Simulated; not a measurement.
MoSeS in space group P-3m1 (No. 164; Mo on 2c, Se on 2d, S on 2d) under volume change, DFT-r²SCAN+D4 with PAW potentials, shape and atoms relaxed at each volume.

```csv
V (Å³/atom),E − E(relaxed) (meV/atom),P (GPa),gap on the k-mesh (eV)
17.884,23.4,5.09,0.49
18.473,9.1,2.83,0.64
19.063,2.0,1.18,0.79
19.653,0.0,0.01,0.92
20.242,?,?,?
20.832,?,?,?
21.421,9.6,-1.32,1.24
```

Task: Complete the blanks.

Result: 
- 20.242, E − E(relaxed) (meV/atom): 1.5
- 20.242, P (GPa): -0.74
- 20.242, gap on the k-mesh (eV): 1.05
- 20.832, E − E(relaxed) (meV/atom): 5.0
- 20.832, P (GPa): -1.15
- 20.832, gap on the k-mesh (eV): 1.17

Task: What does a third-order Birch–Murnaghan fit give for V₀, B₀ and B′?

Result: V₀ = 19.67 Å³/atom, B₀ = 30.5 GPa, B′ = 13.4.

Task: How does the gap respond to pressure near equilibrium?

Result: dE_g/d ln V ≈ 4.2 eV, so dE_g/dP = −(dE_g/d ln V)/B₀ ≈ -140 meV/GPa (for the gap sampled on this mesh).

The first step of the workflow began from a Materials Project structure, measured or hypothetical; the Crystallography Open Database copy checked does not list it. Its standing as an ambient phase is unchecked. Symmetry was held in the r²SCAN+D4 relaxation; its stability against distortions is not shown here. The run is not spin-polarised. Scalar-relativistic: spin–orbit coupling is off unless named, which matters more the heavier the elements.

Potentials: the later of the program's two PAW sets.
